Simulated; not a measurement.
With plane-wave PAW LDA, ZrSi in the orthorhombic phase (Cmcm; Zr on 4c, Si on 4c) relaxes to a = 3.706 Å, b = 9.819 Å, c = 3.718 Å. Against the elements it lies at -1.02 eV/atom, with no fitted shifts.

Electronic character: metallic (no gap).

An equation-of-state fit gives a bulk modulus of 158 GPa. The elastic constants imply a Debye temperature near 537 K. The highest mode at Γ lies at 411 cm^-1.

The workflow started from a Materials Project entry (that database holds measured and hypothetical structures alike); the Crystallography Open Database files this formula in space group No. 63, but the cells were not matched. Its standing as an ambient phase is unchecked. Symmetry was held in the LDA relaxation; of distortions, only those at the zone centre were tested. The run is not spin-polarised. As this level gives no gap, shear constants depend on the k-mesh and smearing (Fermi–Dirac, 0.1 eV here). As this level gives no gap, phonon frequencies hold no LO–TO term and depend on the k-mesh and smearing (Fermi–Dirac, 0.1 eV here). The references are the lowest solids computed at this level, not always the standard phases. Spin–orbit coupling is left out wherever it is not named.

Potentials: the later of the program's two PAW sets.
